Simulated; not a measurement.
Values for one crystal, relaxed and computed with r²SCAN in a plane-wave PAW code; other levels are named.

```yaml
volume_per_atom: 12.94 Å³
electronic_character: metallic (no gap)
Gap with spin–orbit coupling: none (metallic)
Young's modulus: 218 GPa
debye_temperature_from_the_elastic_constants: 405 K
Bulk modulus (Birch–Murnaghan fit): 238 GPa
Formation energy from the elements (no fitted shifts): -0.13 eV/atom
```

Question: Which of these materials gives this?
A. GaRh3C, anti-perovskite
B. Ti10Ga3Sb3, P-62m (Pearson symbol hP16)
C. Hf2C, P4/nmm (Hf on 2a, Hf on 2c, C on 2c)
D. GaSb, P6_422 (Ga on 3c, Sb on 3d)

Answer: A, GaRh3C, anti-perovskite

Space group Pm-3m (anti-perovskite). The start of the workflow was typed in or built on a structure type; neither database checked (COD, Materials Project) lists it. Its standing as an ambient phase is unchecked. The r²SCAN relaxation kept the symmetry of its start; its stability against distortions is not shown here. No spin polarisation was allowed. As this level gives no gap, shear constants depend on the k-mesh and smearing (Fermi–Dirac, 0.1 eV here). The references are the lowest solids computed at this level, not always the standard phases. Scalar-relativistic: spin–orbit coupling is off unless named, which matters more the heavier the elements.

Potentials: the earlier of the program's two PAW sets. The files were generated under PBE; for other functionals the program regenerates the frozen cores, and for LDA and PBEsol the local potential too.
